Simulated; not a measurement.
Computed with an electronic-structure code (plane waves, PAW, 420 eV cutoff): PBEsol, scalar-relativistic, no spin polarisation, Γ-centred 8×8×8 mesh, 0.05 eV Gaussian smearing. The datasets are the program's generated set soft_2.

The calculation on XIr, where X is one element, gave:

* Space group: Cmcm (No. 63)
* Conventional cell: a = 3.880 Å, b = 11.186 Å, c = 4.186 Å, α = 90.00°, β = 90.00°, γ = 90.00°
* Volume: 22.71 Å³/atom
* Band gap: zero (metallic)
* Density of states at the Fermi level: 0.65 states/(eV·atom)
* f electrons (orthogonalised atomic orbitals): X 0.68
* Formation energy from the elements (0 K, uncorrected): -0.93 eV/atom

Sites: X on 4c, Ir on 4c.

Task: Which element is X?
A. Th
B. Ac
C. Ra
D. Pa

Result: A. X is Th, so the compound is ThIr.

The structure was built from a prototype; whether the compound forms in it isn't claimed.

Spin–orbit coupling, which matters for such heavy elements, is left out.

Timing: a run of the PBEsol single point behind this (4 atoms in its input) took 20 s on 4 threads (processor not recorded). The program was a development build.
